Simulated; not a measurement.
The relaxed structure here is a generated cell of TiB2: the first start was made by placing the elements on the sites of a structure type, and the end was not matched to a known phase here, so it may be hypothetical. Known forms of TiB2 include space group No. 191.

The end point of a relaxation of TiB2. Space group P6₂22 (No. 180), AFLOW prototype AB2_hP9_180_d_j (C40, as in CrSi2). Level of theory: PBE (plane waves to 420 eV, PAW, scalar-relativistic).

Space group P6₂22 (No. 180); a = b = 4.2187 Å, c = 5.9472 Å, α = β = 90.00°, γ = 120.00°

```json
[
 {"atom": "Ti", "site": "3d", "symmetry": "222", "x": "0.5000", "y": "0.0000", "z": "0.5000"},
 {"atom": "B", "site": "6j", "symmetry": "..2", "x": "0.4110", "y": "0.2055", "z": "0.1667"}
]
```

```json
{
 "volume_per_atom": "10.18 Å³",
 "band_gap": "zero (metallic)",
 "Density of states at the Fermi level": "about 0.50 states/eV/atom (0.05 eV Fermi–Dirac broadening, 13×13×8 k-mesh)",
 "shortest_distances": "B–Ti 2.15 Å; B–B 2.21 Å; Ti–Ti 2.89 Å",
 "k-mesh": "13×13×8"
}
```

Band energies at high-symmetry points (eV from the Fermi level; labels of this space group; no spin-orbit coupling), from −5 eV up to 3.5 eV:

```csv
point,energies
Γ,-4.32 -4.32 -3.66 -2.76 -2.31 -2.31 -2.06 -1.92 -1.92 -1.48 -1.48 -0.61 -0.40 -0.40 0.86 0.86 1.21 2.57
M,-3.94 -3.46 -2.34 -2.26 -1.79 -1.65 -0.93 -0.79 -0.53 0.62 0.94 1.50 2.30 2.46 2.61 3.16 3.36
K,-3.97 -3.97 -2.57 -0.63 -0.63 -0.15 -0.06 -0.06 0.12 0.12 0.54 2.40 2.78 2.78 3.36
A,-4.03 -4.03 -2.80 -2.80 -2.79 -2.54 -2.04 -2.04 -1.54 -0.55 -0.55 0.07 0.07 0.89 2.28 2.28 2.83
L,-4.53 -3.81 -2.73 -2.23 -2.09 -1.97 -1.57 -1.03 -0.89 0.22 0.74 1.14 1.29 1.46 2.43 2.92 3.29
H,-3.25 -3.25 -1.84 -1.84 -1.82 -0.92 -0.62 -0.62 -0.36 0.08 1.44 1.44 1.60 1.60 3.02 3.20
```

No spin polarisation in the result.

The run could not lose the symmetry of its start: the end is stationary, and may be a saddle point rather than a minimum.
